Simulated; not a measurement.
Molecular dynamics of ThPtSi

Method: PBE, scalar-relativistic; no spin polarisation; PAW, 420 eV, 4×4×4 k-mesh, Gaussian smearing of 0.05 eV; PAW files: the program's generated set soft_2.

The chain of runs began from a structure of the Materials Project database, expanded in volume; all values here are this work's own. Such entries can be computed or ordered models and not known phases.

A 1×1×2 supercell of the relaxed crystal (12 atoms) starts from its ideal positions with Maxwell–Boltzmann velocities for 900 K; NVE (no thermostat), time step 1.5 fs.

```yaml
crystal:
  lattice:
    - [-1.9967917496, 2.1010031669, 7.6554529021]
    - [1.9967917496, -2.1010031669, 7.6554529021]
    - [3.9935834991, 4.2020063339, -15.3109058042]
  atoms:
    - { symbol: Pt, position: [0.6937856429, 0.9437856429, 0.375] }
    - { symbol: Pt, position: [0.3062143571, 0.0562143571, 0.125] }
    - { symbol: Si, position: [0.538788469, 0.788788469, 0.375] }
    - { symbol: Si, position: [0.461211531, 0.211211531, 0.125] }
    - { symbol: Th, position: [0.1217293162, 0.3717293162, 0.375] }
    - { symbol: Th, position: [0.8782706838, 0.6282706838, 0.125] }
    - { symbol: Pt, position: [0.6937856429, 0.9437856429, 0.875] }
    - { symbol: Pt, position: [0.3062143571, 0.0562143571, 0.625] }
    - { symbol: Si, position: [0.538788469, 0.788788469, 0.875] }
    - { symbol: Si, position: [0.461211531, 0.211211531, 0.625] }
    - { symbol: Th, position: [0.1217293162, 0.3717293162, 0.875] }
    - { symbol: Th, position: [0.8782706838, 0.6282706838, 0.625] }
basis:
  ecutwfc: 420
  ecutrho_ratio: 4
kpoints:
  mp_grid: { grid: [4, 4, 4] }
hamiltonian:
  xc: pbe
scf:
  occupations: { method: gaussian, width: 0.05 }
output:
  forces: true
  stress: true
  eigenvalues: true
md:
  timestep: 1.5
  n_steps: 30
  ensemble: nve
  temperature: 900
  initial_velocities: maxwell_boltzmann
  seed: 873804
```

Launched as:
```sh
dft run input.yaml --threads 8 --pin off --max-ram 12288MiB --backend cpu --events-out ev --progress --plain --runs-dir out
```

Task: How do temperature, potential energy and pressure develop over the first steps?

Result: Kinetic energy flows into the lattice: the temperature goes from 900 K to 438 K after 45 fs and is still falling, with the potential energy 55 meV/atom over the start. All atoms start at the bottom of their wells, so equipartition hands about half of the kinetic energy to the potential: the mean over the second half of the steps is 496 K against 450 K for an even split, though the first swing isn't over yet. The run is far too short for thermal averages. The temperature counts 3N − 3 degrees of freedom, and the pressure holds the kinetic part.

```
t (fs)  T (K)  E_pot − E_pot(0) (meV/atom)  P (GPa)  rms shift (Å)  drift of the conserved energy (meV/atom)
   0.0    900                          0.0     0.66          0.000                                      0.00
   3.0    889                          1.3     0.67          0.017                                      0.00
   6.0    858                          4.9     0.72          0.035                                      0.01
   9.0    812                         10.4     0.81          0.051                                      0.02
  12.0    756                         17.1     0.93          0.066                                      0.03
  15.0    697                         24.1     1.05          0.080                                      0.04
  18.0    641                         30.8     1.17          0.092                                      0.05
  21.0    593                         36.5     1.26          0.103                                      0.06
  24.0    555                         40.9     1.34          0.112                                      0.06
  27.0    528                         44.2     1.39          0.120                                      0.05
  30.0    509                         46.4     1.43          0.126                                      0.05
  33.0    494                         48.1     1.45          0.131                                      0.04
  36.0    482                         49.6     1.48          0.136                                      0.04
  39.0    469                         51.1     1.51          0.139                                      0.04
  42.0    454                         52.9     1.55          0.142                                      0.04
  45.0    438                         54.8     1.61          0.144                                      0.04
```

Positions (Å) and forces (eV/Å) at t = 37.5 fs:

```xyz
12
Lattice="-1.997 2.101 7.655 1.997 -2.101 7.655 3.994 4.202 -15.311" Properties=species:S:1:pos:R:3:forces:R:3 pbc="T T T"
Pt    1.921    1.171    6.812    0.190   -1.105   -0.419
Pt    0.045    1.016    0.795   -0.298    0.657    0.624
Si    2.036    1.181    4.427   -0.024   -0.588   -0.252
Si    0.014    1.098    3.224    0.167   -0.427   -0.370
Th    2.029    1.085   -2.005   -0.144    0.511    0.460
Th    0.058    1.125    9.636   -0.231   -0.455    0.197
Pt    3.996    3.107   -0.761    0.109    0.068   -0.400
Pt    1.865    3.129   -6.793    0.785    0.224    1.345
Si    4.165    3.250   -3.073   -0.864   -0.207   -0.741
Si    2.182    3.143   -4.300   -0.646   -0.033   -0.936
Th    3.966    3.112   -9.617    0.818    0.416    0.170
Th    2.019    3.033    1.907    0.137    0.940    0.322
```

It ran for 5.8 min on 8 threads of Arm Neoverse V1 (shared host), peak memory 1.9 GiB.

These numbers lack spin–orbit coupling. The k-mesh is coarse, so small energy differences aren't converged.
